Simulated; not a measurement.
Ta2F2N:
```yaml
crystal:
  lattice:
    - [2.92009, 0.00000, 0.00000]
    - [-1.46005, 2.52888, 0.00000]
    - [0.00000, 0.00000, 38.00000]
  atoms:
    - { symbol: F, position: [0.00000, 0.00000, 0.42489] }
    - { symbol: Ta, position: [0.66667, 0.33333, 0.46380] }
    - { symbol: N, position: [0.00000, 0.00000, 0.50000] }
    - { symbol: Ta, position: [0.33333, 0.66667, 0.53620] }
    - { symbol: F, position: [0.00000, 0.00000, 0.57511] }
```
The layer is periodic in x and y and isolated along z.

Relaxed with r²SCAN+D4. Special points in fractions of this cell's reciprocal vectors: Γ (0.000, 0.000, 0.000); M (0.500, 0.000, 0.000); K (0.333, 0.333, 0.000).

Task: List the band energies nearest the Fermi level at these points for r²SCAN+D4 with spin–orbit coupling in a plane-wave PAW code.

Result: In eV from the Fermi level; about four levels below and three above (degenerate sets whole), none deeper than 8.9 eV; points with the same levels are listed once.

```
k                    below                above
-  -----------------------  -------------------
Γ  -0.82 -0.82 -0.81 -0.81  0.37 0.37 0.93 0.93
M  -4.55 -4.55 -1.59 -1.59  1.01 1.01 2.17 2.17
K  -2.04 -2.04 -1.97 -1.97  1.13 1.13 1.49 1.49
```

Space group P-3m1 (M2XT2 MXene (hcp sites)-type). The layer was typed in or built on a layer type; whether it exists free-standing was not checked. The r²SCAN+D4 relaxation kept the symmetry of its start; whether a distortion lowers the energy is not shown. The workflow began spin-polarised and lost its moments.

Potentials: the later of the program's two PAW sets.
